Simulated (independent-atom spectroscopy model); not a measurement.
Electron backscattering and penetration of Li₂MnN₂

Material: Li₂MnN₂, density 3.738 g/cm³ (from a DFT-relaxed cell). Monte Carlo simulation with 6000 electron tracks, free-atom Dirac elastic cross sections and the Joy-Luo stopping power; no straggling, secondaries or channelling.

Beam tilt 70° from the normal.

```
beam (keV)  backscatter coefficient  mean exit energy / beam energy  depth holding 99 % of tracks (nm)  median deposition depth (nm)  radius holding 90 % of exits (nm)
         2                     0.45                            0.72                                 44                           9.2                                 34
        10                     0.49                            0.76                                630                           150                                450
        15                     0.50                            0.77                               1200                           310                                880
```

Run: 0.60 s of CPU time on 1 thread of Intel(R) Xeon(R) Processor @ 2.60GHz (shared host), peak memory 0.87 GiB.
